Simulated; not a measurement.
Here is the system:

TaC (rock salt) is sheared across one {100} plane: the third cell vector gains the shift, so faults repeat every 6.7 Å. The cut lies between planes 2.24 Å apart; the cell height is held.

```
TaC
1.0
    3.16493     0.00000     0.00000
    0.00000     3.16493     0.00000
    1.58246     1.58246     6.71383
C Ta
3 3
Direct
  0.00000   0.00000   0.83333
  0.33333   0.33333   0.16667
  0.66667   0.66667   0.50000
  0.50000   0.50000   0.83333
  0.83333   0.83333   0.16667
  0.16667   0.16667   0.50000
```

In-plane vectors a = (3.165, 0.000) Å, b = (0.000, 3.165) Å, area 10.02 Å². The shift is s times the vector a (length 3.165 Å), so s = 1 restores the start. The shift is rigid: no atom relaxes. γ = [E(shift) − E(0)] / area.

All values below come from PBE (plane waves to 420 eV, PAW, scalar-relativistic). k mesh 13×13×13 (Γ-centred), Fermi-Dirac smearing 0.05 eV. E is the zero-smearing estimate. With partly filled bands, the k mesh leaves noise in γ, roughly 0.02 J/m² as judged from a few cases. Faults lie only 6.7 Å apart, and holding the cell height and the atoms raises γ above its relaxed value. Spin-orbit coupling is left out, though Ta is heavy. TaC is run without spin polarisation. TaC was relaxed with its symmetry unable to fall. The PAW data are the program's earlier set. The zero of γ is zero shift.

The scan covers s from 0.000 to 0.917 in 12 points.

Question: At which s is γ highest?

Answer: s = 0.500.

Question: Does γ have a local minimum between the ends of the line, and at which s?

Answer: No computed point is one.

Question: What is the highest γ among twelve even steps of s?

Answer: 4.03 J/m².

(The slope of γ gives the shear force per area between the displaced halves; near zero shift its curvature is an elastic stiffness.)
